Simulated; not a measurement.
LiCa₂CuN₂ (space group P4_2/mnm)

```
CELL_PARAMETERS angstrom
      5.17069     0.00000     0.00000
      0.00000     5.17069     0.00000
      0.00000     0.00000     6.44417
ATOMIC_POSITIONS crystal
  Li 0.50000 0.50000 0.50000
  Li 0.00000 0.00000 0.00000
  Ca 0.00000 0.50000 0.25000
  Ca 0.00000 0.50000 0.75000
  Ca 0.50000 0.00000 0.25000
  Ca 0.50000 0.00000 0.75000
  Cu 0.50000 0.50000 0.00000
  Cu 0.00000 0.00000 0.50000
  N  0.24807 0.75193 0.50000
  N  0.75193 0.24807 0.50000
  N  0.74807 0.74807 0.00000
  N  0.25193 0.25193 0.00000
```

The slice is a (001) plane (indices of the conventional cell) through the point (0.252, 0.252, 0.000) (fractional), spanned by u = [100] and v = [010] in vectors of this cell: u (5.17 Å) and v (5.17 Å, at 90° to u). It covers one period; positions are fractions (u, v).

These are LDA (plane waves to 420 eV, PAW, scalar-relativistic) values and carry that method's errors. k mesh 5×5×4. These are valence fields of a PAW run, semicore shells included where kept as valence: close to a nucleus they are smooth pseudo fields. LiCa2CuN2 is run without spin polarisation. LiCa2CuN2 was relaxed with its symmetry unable to fall. This structure of LiCa2CuN2 comes from the Materials Project and wasn't matched to a measured cell, so whether it has been observed is unchecked.

**Question.** What is the ELF at the midpoint of the shortest Cu–N line in this plane (1.81 Å)?

**Answer.** 0.34.

**Question.** What is the valence density on the shortest Cu–N line in this plane (1.81 Å), at its midpoint?

**Answer.** 0.99 e/Å³.

**Question.** Sketch the electrostatic potential energy of an electron, from the cell's mean on this plane as a map.

**Answer.** 
```
|xxxxx+%@@@%%%%@%%%%%###%%%%+xxxx|
|xxxxx#@@@@%%%%%%%%##*****##+xxxx|
|xxxx=%@@@%%%%%%%%%#*+==--=++:xxx|
|xxx=%%@%%%%%%%%%%#*+=:xxxxx=+:xx|
|=+#%@@%%####%%%%%#*=:xxxxxxx=+++|
|%@@@@%%#####%%%%%#*=xxxxxxxxx+#%|
|@@@@@%##**##%%@@%#*-xxxxxxxxx=#%|
|@@@@%##***##%@@@@%*xxxxxxxxxx-*%|
|%@@%%##**##%@@@@@%#=xxxxxxxxx-*%|
|%%%%%#####%%@@@@%%#+xxxxxxxxx=*#|
|%%%%%####%%@@%#*+**+xxxxxxxx:=*#|
|%%%%%%%%%%@%%+xxxxx-+xxxxxx:=+*#|
|%%%%%%%%@@@%=xxxxxxx-++=x-==+*#%|
|%%%%%%%@@@%*xxxxxxxxx*##*****##%|
|%%@%%%%@@@%=xxxxxxxxx*%%%####%%%|
|@@@%%%%%%%#xxxxxxxxxx+%@@%%%%%%%|
|@%%%##****+.xxxxxxxxx*@@@@%%%%%%|
|@%%#*=:  .:.xxxxxxxxx#@@@@%%%%%@|
|%%#+:       xxxxxxxx+%@@@%%%%%%%|
|%#*:  xxxxx  xxxxxx=%@@@%%%%%%%%|
|%#=  xxxxxxx  ..x=*%%@%%####%%%%|
|%*: xxxxxxxxx :+#%%@@%%#####%%%%|
|%*  xxxxxxxxx .*%@@@%%##**##%%@@|
|%+ xxxxxxxxxx  *%@@@%##***##%@@@|
|%*  xxxxxxxxx  *%@@%%##**##%%@@@|
|#+. xxxxxxxxx :*%%%%%#####%%@@@%|
|-:. xxxxxxxx  =#%%%%%####%%@%%#+|
|xxx  xxxxxx  :*#%%%%%%%%%@@@%=xx|
|xxxx    x   :+#%%%%%%%%%@@@%=xxx|
|xxxxx..   :=*#%%@@%%%%%@@@@#xxxx|
|xxxxx:+*+**##%%%@%%%%%%@@@@+xxxx|
|xxxxx-#%%%%%%%@@@%%%%%%%@@%=xxxx|
```
Scale: ten equal steps from 0.00 (start of ' ') to 8.09 (end of '@'), in the order ' .:-=+*#%@'. Values: electrostatic potential energy of an electron, from the cell's mean, in eV. The map has 32 points along u (one character each, u = 0 at the left) and 32 along v (v = 0 in the bottom row). Points within 0.8 Å of a nucleus are blanked (x), as the pseudised field means little there. Values under 0 eV are set to 0. The zero, the cell's mean, hangs on the PAW cores.
